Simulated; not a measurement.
InGaP2:
```
InGaP2
1.0
    1.99953     1.15443     6.56067
   -1.99953     1.15443     6.56067
    0.00000    -2.30886     6.56067
In Ga P
1 1 2
Cartesian
  0.00000   0.00000   9.82714
  0.00000   0.00000  19.68096
  0.00000   0.00000  17.33264
  0.00000   0.00000   7.28511
```

Relaxed with PBEsol. Special points in fractions of this cell's reciprocal vectors: Γ (0.000, 0.000, 0.000); T (0.500, 0.500, 0.500); H2 (0.813, 0.187, 0.500); H0 (0.500, -0.187, 0.187); L (0.500, 0.000, 0.000); S0 (0.344, -0.344, 0.000); S2 (0.656, 0.000, 0.344); F (0.500, 0.000, 0.500).

Task: List the band energies nearest the valence-band maximum at these points for PBEsol in a plane-wave PAW code.

Result: In eV from the valence-band maximum; about four levels below and three above (degenerate sets whole), none deeper than 8.9 eV; points with the same levels are listed once.

| k | below | above |
|---|---|---|
| Γ | -1.26 -1.26 -0.22 0.00 0.00 | 0.66 1.64 3.71 3.71 |
| T | -1.04 -1.04 -0.39 -0.39 | 1.16 2.37 4.20 4.20 |
| H2 | -3.77 -3.46 -2.22 -1.99 | 2.47 2.59 4.71 |
| L | -3.21 -3.08 -2.27 -1.69 | 1.86 2.77 4.33 |
| S0 | -3.90 -3.38 -2.33 -1.97 | 2.23 3.47 4.03 |
| F | -2.67 -2.65 -1.19 -1.07 | 1.17 1.52 1.90 |

Space group R3m. The workflow started from a Materials Project entry (that database holds measured and hypothetical structures alike); the Crystallography Open Database copy checked does not list it. With In and Ga taken as one species the cell has the higher symmetry F-43m, so it may be an ordered model of a mixed-site phase. Its standing as an ambient phase is unchecked. The PBEsol relaxation kept the symmetry of its start; of distortions, only those at the zone centre were tested. Scalar-relativistic: spin–orbit coupling is off unless named, which matters more the heavier the elements.

Potentials: the later of the program's two PAW sets.
